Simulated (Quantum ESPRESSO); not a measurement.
Ba₂ZrTiO₆, space group I4/mmm (No. 139):

```
CELL_PARAMETERS angstrom
      0.00000     4.10525     4.22965
      4.10525     0.00000     4.22965
      4.10525     4.10525     0.00000
ATOMIC_POSITIONS crystal
  Ba 0.25000 0.25000 0.25000
  Ba 0.75000 0.75000 0.75000
  Zr 0.50000 0.50000 0.50000
  Ti 0.00000 0.00000 0.00000
  O  0.24253 0.75747 0.24253
  O  0.75747 0.24253 0.75747
  O  0.24253 0.75747 0.75747
  O  0.75747 0.24253 0.24253
  O  0.24481 0.24481 0.75519
  O  0.75519 0.75519 0.24481
```
The cell was made here from a computed Materials Project entry: strained by +2 % along the cube axis and by -1 % across it, atoms relaxed (PBE without dispersion, pw.x of a modified build of Quantum ESPRESSO, symmetry kept). The parent is Ba2ZrTiO6 in Fm-3m; whether this form has been observed was not checked. Stability against distortions was not tested. The run has no spin polarisation.

| site | Wyckoff letter | site symmetry |
|---|---|---|
| Ba | d | -4m2 |
| Zr | b | 4/mmm |
| Ti | a | 4/mmm |
| O1 | h | m2m |
| O2 | e | 4mm |

Cores are frozen. Against all-electron runs on small test molecules, this scheme's |Vzz| missed by −2 to +6 % on O. Ba, Zr, Ti had no test against all-electron runs. Spin–orbit coupling is left out, a limit on Ba.

Task: Where does symmetry force the field gradient to vanish or to be axial, and what does the PAW reconstruction of the field gradient on a scalar-relativistic PBE ground state (Quantum ESPRESSO, JTH datasets) give?

Result: 
```csv
site,by symmetry,Vzz (a.u.),η_Q
Ba,"axial, η = 0 (an axis of order 3 or more)",0.074,0.00
Zr,"axial, η = 0 (an axis of order 3 or more)",0.376,0.00
Ti,"axial, η = 0 (an axis of order 3 or more)",0.376,0.00
O1,η is free,-0.079,0.46
O2,"axial, η = 0 (an axis of order 3 or more)",0.193,0.00
```
